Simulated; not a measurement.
Y: collinear spin orders tried at one geometry (relaxed with PBE), each a single point on a coarse k-mesh and not all checked for lower states; arrows give the direction of each atom's spin.

A (↑):
```yaml
crystal:
  lattice:
    - [3.42643, 0.00000, 0.00000]
    - [-1.71321, 2.96737, 0.00000]
    - [0.00000, 0.00000, 26.00000]
  atoms:
    - { symbol: Y, position: [0.00000, 0.00000, 0.50000] }
```

B (↑ ↓):
```yaml
crystal:
  lattice:
    - [3.42643, 0.00000, 0.00000]
    - [0.00000, 5.93475, 0.00000]
    - [0.00000, 0.00000, 26.00000]
  atoms:
    - { symbol: Y, position: [0.00000, 0.00000, 0.50000] }
    - { symbol: Y, position: [0.50000, 0.50000, 0.50000] }
```

Question: Rank these by energy (lowest first), as plane-wave PAW PBE gives it.

Answer: A (0 meV/atom), B (115 meV/atom)

Space group P6/mmm (flat triangular-type). The layer was typed in or built on a layer type; whether it exists free-standing was not checked. It is flat by the symmetry kept. The cell was relaxed with PBE under the symmetry of its start; whether a distortion lowers the energy is not shown. The runs shown start from the spins given; the last run of the workflow is ferromagnetic, chosen from 2 collinear starts compared on coarse meshes (ties went to the first, and starts can fall back to one state), not a proven ground state.

Potentials: the later of the program's two PAW sets.
